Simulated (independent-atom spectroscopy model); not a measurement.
Calculated: angle-resolved photoelectron peak ratio of a uniform film on a substrate, with effective attenuation lengths from TPP-2M inelastic mean free paths (nominal band gaps) corrected for elastic scattering by the single-scattering albedo, Dirac-Hartree-Slater cross sections, magic-angle geometry in the dipole approximation. Angles are from the surface normal. Film CuO (5.77 g/cm³) on SiC (3.21 g/cm³), photon energy 1486.7 eV, peaks Cu 2p3/2 (film) and C 1s (substrate).

Attenuation lengths: 0.974 nm for the film peak in the film, 1.86 nm for the substrate peak in the film and 2.32 nm in the substrate.

Question: The model is R = R∞·[1 − exp(−d/(L_f cos θ))]/exp(−d/(L_s cos θ)), with L_f and L_s the lengths of the film and substrate peaks in the film, and R∞ = 6.386 the ratio of the two bulk signals. How thick is the film?

```tsv
emission angle (°)	film/substrate ratio
0	6.25
10	6.36
20	6.69
30	7.33
40	8.42
45	9.24
50	10.3
55	11.9
```

Answer: d = 0.90 nm. At normal emission 1 − exp(−d/L_f) = 0.603 and exp(−d/L_s) = 0.616, which gives R ≈ 6.25.
